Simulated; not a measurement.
Consider the following.

Ag₂F:
```
CELL_PARAMETERS angstrom
      3.04580     0.00000     0.00000
     -1.52290     2.63774     0.00000
      0.00000     0.00000     5.78982
ATOMIC_POSITIONS crystal
  Ag 0.33333 0.66667 0.69193
  Ag 0.66667 0.33333 0.30807
  F  0.00000 0.00000 0.00000
```

This is the PBE-relaxed structure. x, y and z are the axes in which the lattice vectors are written.

Task: All from plane-wave PAW PBE, unless another level is named. Estimate the Young's modulus.

Result: 49.1 GPa.

Task: And the elastic constants (relaxed ions, GPa)?

Result: C11 = 92.9, C12 = 55.7, C13 = 70.4, C14 = 4.9, C33 = 184, C44 = 12.2.

Space group P-3m1 (anti-CdI2 type). The workflow started from a Materials Project entry (that database holds measured and hypothetical structures alike); the Crystallography Open Database files this formula in space group No. 164, but the cells were not matched. Its standing as an ambient phase is unchecked. The PBE relaxation kept the symmetry of its start; of distortions, only those at the zone centre were tested. The run is not spin-polarised. With an odd number of electrons in the cell and no spin polarisation, the count alone makes it a metal. As this level gives no gap, shear constants depend on the k-mesh and smearing (Fermi–Dirac, 0.1 eV here).

Potentials: the later of the program's two PAW sets.
